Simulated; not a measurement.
NaCl (rock salt, space group No. 225) at seven volumes, DFT-PBEsol with PAW potentials, scaled uniformly. One row is withheld.

```tsv
V (Å³/atom)	P (GPa)	gap on the k-mesh (eV)
19.992	3.06	5.39
20.651	1.86	5.26
21.310	0.86	5.13
21.970	0.01	5.01
22.629	-0.71	4.90
23.288	-1.31	4.80
23.947	?	?
```

Question: Fit the shown pressures and predict the withheld one.

Answer: P = (3/2)B₀(x^(7/2) − x^(5/2))[1 + (3/4)(B′ − 4)(x − 1)] with x = (V₀/V)^(2/3). Least squares on the six rows gives V₀ = 21.977 Å³/atom, B₀ = 25.9 GPa, B′ = 4.67. At V = 23.947, x = 0.9444 and P = -1.82 GPa. The run itself gave -1.82 GPa.

Question: Do the same for the gap.

Answer: A parabola in y = ln(V/V₀) gives E_g = 5.01 + (-3.8)y + (2)y² eV; at y = 0.0858 that is 4.70 eV. The run gave 4.71 eV.

Space group Fm-3m (rock salt). Symmetry was held in the PBEsol relaxation; phonons on a q-mesh show no instability.

Potentials: the later of the program's two PAW sets.
